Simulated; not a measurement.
# AuCu3-type AcTl₃

Method: PBE, scalar-relativistic; no spin polarisation; PAW, 600 eV, 8×8×8 k-mesh, Gaussian smearing of 0.05 eV; PAW files: the program's generated set soft_2.

```yaml
crystal:
  lattice:
    - [5.02441, 0.00000, 0.00000]
    - [0.00000, 5.02441, 0.00000]
    - [0.00000, 0.00000, 5.02441]
  atoms:
    - { symbol: Ac, position: [0.00000, 0.00000, 0.00000] }
    - { symbol: Tl, position: [0.00000, 0.50000, 0.50000] }
    - { symbol: Tl, position: [0.50000, 0.50000, 0.00000] }
    - { symbol: Tl, position: [0.50000, 0.00000, 0.50000] }
```

This is a trial structure made by placing the elements on a prototype's sites, so it needn't be the stable form.

The cell above was scaled in volume, its shape and atoms being fixed by the lattice's symmetry. Energies are counted from the cell above.

The cell is relaxed to zero pressure at this level.

```tsv
V (Å³/atom)	ΔE (meV/atom)	P from the stress (GPa)
29.966	13.63	2.62
30.441	7.05	1.82
31.076	1.74	0.87
31.710	0.00	0.02
32.344	1.41	-0.72
32.978	5.62	-1.39
33.930	16.48	-2.24
34.881	31.95	-2.94
```

Problem. Do the energies and the pressures agree? Compare −ΔE/ΔV between neighbouring points (1 meV/Å³ = 0.1602 GPa) with the mean of their pressures.

Solution. 
| interval (Å³/atom) | −ΔE/ΔV (GPa) | mean P (GPa) |
| --- | --- | --- |
| 29.97 to 30.44 | 2.2 | 2.2 |
| 30.44 to 31.08 | 1.3 | 1.3 |
| 31.08 to 31.71 | 0.4 | 0.4 |
| 31.71 to 32.34 | -0.4 | -0.3 |
| 32.34 to 32.98 | -1.1 | -1.1 |
| 32.98 to 33.93 | -1.8 | -1.8 |
| 33.93 to 34.88 | -2.6 | -2.6 |
They differ by 0.02 GPa at most.

Problem. What do the two routes give for V0, B0 and B0′?

Solution. A third-order Birch–Murnaghan fit of the energies: V0 = 31.73 Å³/atom, B0 = 40 GPa, B0′ = 5.1. A polynomial of P in ln V, with B = −dP/d ln V at P = 0: V0 = 31.73 Å³/atom, B0 = 40 GPa, B0′ = 5.1.

B0·V0 = 39.7 GPa × 31.73 Å³ = 7.86 eV/atom sets the scale: near the minimum ΔE ≈ ½ B0 V0 x², with x = V/V0 − 1, and a pressure of 0.4 GPa squeezes the volume by about 1 %. At the ends of the curve: x = −5.6 % predicts 12.1 meV/atom and the run gives 13.6; x = +9.9 % predicts 38.7 meV/atom and the run gives 32.0. The curve is steeper than the parabola on the compressed side and flatter on the expanded side: the bulk modulus rises with pressure.

Scalar-relativistic only: spin–orbit splittings of the heavy atoms' levels are missing. The run is a metal.

Time and hardware: 8 of the runs behind this (PBE single point; inputs of 4 atoms) took 25 s to 1.8 min of wall time each (median 28 s), on 2 threads (processor not recorded). The program was a development build.
